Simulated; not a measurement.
A starting guess for W:

```
CELL_PARAMETERS angstrom
     -1.58000     1.58000     1.58000
      1.58000    -1.58000     1.58000
      1.58000     1.58000    -1.58000
ATOMIC_POSITIONS crystal
  W  0.00000 0.00000 0.00000
```

Problem. What pressure does DFT-PBE with PAW potentials find here?

Solution. 7.4 GPa.

Problem. Cell and atoms are relaxed under the start's symmetry. What changes?

Solution. The volume grows by 2.3 % and the energy changes by -8 meV/atom; space group Im-3m. Structure at the end of this relaxation, on a 15×15×15 k-mesh:
```
CELL_PARAMETERS angstrom
     -1.59219     1.59219     1.59219
      1.59219    -1.59219     1.59219
      1.59219     1.59219    -1.59219
ATOMIC_POSITIONS crystal
  W  0.00000 0.00000 0.00000
```

Symmetry was held in the PBE relaxation. The run is not spin-polarised. Spin–orbit coupling is left out wherever it is not named.

Potentials: the earlier of the program's two PAW sets.
